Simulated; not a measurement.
NiCl₂:
```yaml
crystal:
  lattice:
    - [1.70892, 0.98664, 6.13723]
    - [-1.70892, 0.98664, 6.13723]
    - [0.00000, -1.97329, 6.13723]
  atoms:
    - { symbol: Ni, position: [0.00000, 0.00000, 0.00000] }
    - { symbol: Cl, position: [0.26346, 0.26346, 0.26346] }
    - { symbol: Cl, position: [0.73654, 0.73654, 0.73654] }
```

The run started spin-polarised and ended ferromagnetic. Tensor components refer to the Cartesian frame of this cell.

### Question
Give the high-frequency dielectric tensor and the Born effective charge tensors of the independent atoms from DFPT, plane-wave PAW PBEsol.

### Answer

ε∞:
```
5.86  0.00  0.00
0.00  5.86  0.00
0.00  0.00  3.06
```
Z* of atom 1 (Ni), rows: field, columns: displacement, in e:
```
1.93  0.00  0.00
0.00  1.93  0.00
0.00  0.00  0.68
```
Z* of atom 2 (Cl), rows: field, columns: displacement, in e:
```
-0.96   0.00   0.00
 0.00  -0.96   0.00
 0.00   0.00  -0.34
```

Space group R-3m. The first step of the workflow began from a Materials Project structure, measured or hypothetical; the Crystallography Open Database files this formula in space group No. 166, but the cells were not matched. Whether it is the stable phase at ambient conditions was not checked. The PBEsol relaxation kept the symmetry of its start; of distortions, only those at the zone centre were tested. Spin order of the final state: ferromagnetic, chosen from 4 collinear starts compared on coarse meshes (ties went to the first, and starts can fall back to one state), not a proven ground state. No Hubbard U is applied. A crystal of weakly bound layers computed without a dispersion correction: the cell and the soft elastic constants depend strongly on that.

Potentials: the later of the program's two PAW sets.
